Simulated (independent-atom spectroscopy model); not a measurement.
Electron backscattering and penetration of SrAg₅

Material: SrAg₅, density 8.082 g/cm³ (from a cell in the Crystallography Open Database). Simulated by single-scattering Monte Carlo in a thick homogeneous target (6000 tracks per energy, so values carry statistical noise): Dirac partial-wave elastic cross sections of free atoms and continuous slowing down by the Joy-Luo formula, without straggling or secondary electrons. Tracks are followed down to 3 % of the beam energy or 100 eV, whichever is larger.

Input settings:

```yaml
task: "sem"
elements: ["Sr", "Ag"]
counts: [1, 5]
density: 8.082   # g/cm^3
beam_energy: [5, 10, 15]   # keV
tilt: 30   # deg
```

Beam tilt 30° from the normal.

```
beam (keV)  backscatter coefficient  mean exit energy / beam energy  depth holding 99 % of tracks (nm)  median deposition depth (nm)  radius holding 90 % of exits (nm)
         5                     0.41                            0.73                                130                            36                                 70
        10                     0.43                            0.74                                370                           110                                210
        15                     0.42                            0.75                                720                           200                                400
```

Run: 0.78 s of CPU time on 1 thread of Intel(R) Xeon(R) Processor @ 2.60GHz (shared host), peak memory 0.87 GiB.
